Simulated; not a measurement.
Here is the system:

BaO2:
```yaml
crystal:
  lattice:
    - [-1.90184, 1.90184, 3.43065]
    - [1.90184, -1.90184, 3.43065]
    - [1.90184, 1.90184, -3.43065]
  atoms:
    - { symbol: Ba, position: [0.00000, 0.00000, 0.00000] }
    - { symbol: O, position: [0.39369, 0.39369, 0.00000] }
    - { symbol: O, position: [0.60631, 0.60631, 0.00000] }
```

This is the HSE06-relaxed structure.

**Question.** All from plane-wave PAW HSE06, unless another level is named. Give the band gap.

**Answer.** 3.72 eV (direct).

**Question.** Next, the gap with spin–orbit coupling?

**Answer.** 3.71 eV (at the special points and the edges found without it).

**Question.** Give the valence-band maximum.

**Answer.** at M.

Space group I4/mmm (MoSi2 or CaC2 type). The first step of the workflow began from a Materials Project structure, measured or hypothetical; the Crystallography Open Database files this formula in space group No. 139, but the cells were not matched. Its standing as an ambient phase is unchecked. The cell was relaxed with HSE06 under the symmetry of its start; whether a distortion lowers the energy is not shown. The hybrid was solved on a coarse mesh, the path and, where they were found, the r²SCAN edge points; its band edges are the extreme levels among these. Scalar-relativistic: spin–orbit coupling is off unless named, which matters more the heavier the elements.

Potentials: the later of the program's two PAW sets.
